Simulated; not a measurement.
Cs:
```yaml
crystal:
  lattice:
    - [-2.80273, 2.80273, 3.95369]
    - [2.80273, -2.80273, 3.95369]
    - [2.80273, 2.80273, -3.95369]
  atoms:
    - { symbol: Cs, position: [0.00000, 0.00000, 0.00000] }
```

Relaxed with r²SCAN.

### Question
Which orbitals make up the states near the Fermi level in DFT-r²SCAN with PAW potentials?

### Answer
Within 0.5 eV of the Fermi level: Cs 6s 80 %, outside the projected shells 20 %. Projections are on Löwdin-orthogonalised atomic valence shells; empty p or d shells of many metals are not among them.

### Question
Tabulate the density of states.

### Answer
States/eV per cell of 1 atom, in 0.25 eV bins, energy from the Fermi level.

| E (eV) | total | Cs 6s | Cs 5p |
|---|---|---|---|
| -7.85 | 0.00 | 0.00 | 0.00 |
| -7.60 | 0.00 | 0.00 | 0.00 |
| -7.35 | 0.00 | 0.00 | 0.00 |
| -7.10 | 0.00 | 0.00 | 0.00 |
| -6.85 | 0.00 | 0.00 | 0.00 |
| -6.60 | 0.00 | 0.00 | 0.00 |
| -6.35 | 0.00 | 0.00 | 0.00 |
| -6.10 | 0.00 | 0.00 | 0.00 |
| -5.85 | 0.00 | 0.00 | 0.00 |
| -5.60 | 0.00 | 0.00 | 0.00 |
| -5.35 | 0.00 | 0.00 | 0.00 |
| -5.10 | 0.00 | 0.00 | 0.00 |
| -4.85 | 0.00 | 0.00 | 0.00 |
| -4.60 | 0.00 | 0.00 | 0.00 |
| -4.35 | 0.00 | 0.00 | 0.00 |
| -4.10 | 0.00 | 0.00 | 0.00 |
| -3.85 | 0.00 | 0.00 | 0.00 |
| -3.60 | 0.00 | 0.00 | 0.00 |
| -3.35 | 0.00 | 0.00 | 0.00 |
| -3.10 | 0.00 | 0.00 | 0.00 |
| -2.85 | 0.00 | 0.00 | 0.00 |
| -2.60 | 0.00 | 0.00 | 0.00 |
| -2.35 | 0.00 | 0.00 | 0.00 |
| -2.10 | 0.00 | 0.00 | 0.00 |
| -1.85 | 0.00 | 0.00 | 0.00 |
| -1.60 | 0.15 | 0.15 | 0.00 |
| -1.35 | 0.32 | 0.31 | 0.00 |
| -1.10 | 0.44 | 0.43 | 0.01 |
| -0.85 | 0.57 | 0.55 | 0.01 |
| -0.60 | 0.70 | 0.66 | 0.01 |
| -0.35 | 0.85 | 0.79 | 0.01 |
| -0.10 | 1.06 | 0.94 | 0.01 |
| 0.15 | 1.36 | 1.10 | 0.01 |
| 0.40 | 1.49 | 0.94 | 0.00 |
| 0.65 | 1.72 | 0.32 | 0.00 |
| 0.90 | 1.56 | 0.34 | 0.00 |
| 1.15 | 2.96 | 0.23 | 0.00 |
| 1.40 | 3.55 | 0.04 | 0.00 |
| 1.65 | 2.24 | 0.03 | 0.00 |
| 1.90 | 1.69 | 0.01 | 0.00 |
| 2.15 | 1.34 | 0.01 | 0.00 |
| 2.40 | 1.21 | 0.07 | 0.00 |
| 2.65 | 2.82 | 0.15 | 0.00 |
| 2.90 | 4.39 | 0.12 | 0.00 |
| 3.15 | 1.71 | 0.05 | 0.00 |
| 3.40 | 1.83 | 0.04 | 0.00 |
| 3.65 | 2.74 | 0.10 | 0.00 |
| 3.90 | 3.12 | 0.11 | 0.00 |
| 4.15 | 2.18 | 0.04 | 0.00 |
| 4.40 | 3.28 | 0.05 | 0.00 |
| 4.65 | 4.96 | 0.11 | 0.00 |

Space group I4/mmm (nearly fcc (Cu type)). The workflow started from a Materials Project entry (that database holds measured and hypothetical structures alike); the Crystallography Open Database files this formula in space group No. 225, but the cells were not matched. It is not the phase usual at ambient conditions (space group No. 229). The cell lies within 0.08 Å of space group Fm-3m (fcc (Cu type)), so the lower symmetry may be a remainder of the relaxation. The r²SCAN relaxation kept the symmetry of its start; whether a distortion lowers the energy is not shown. Scalar-relativistic: spin–orbit coupling is off unless named, which matters more the heavier the elements.

Potentials: the later of the program's two PAW sets.
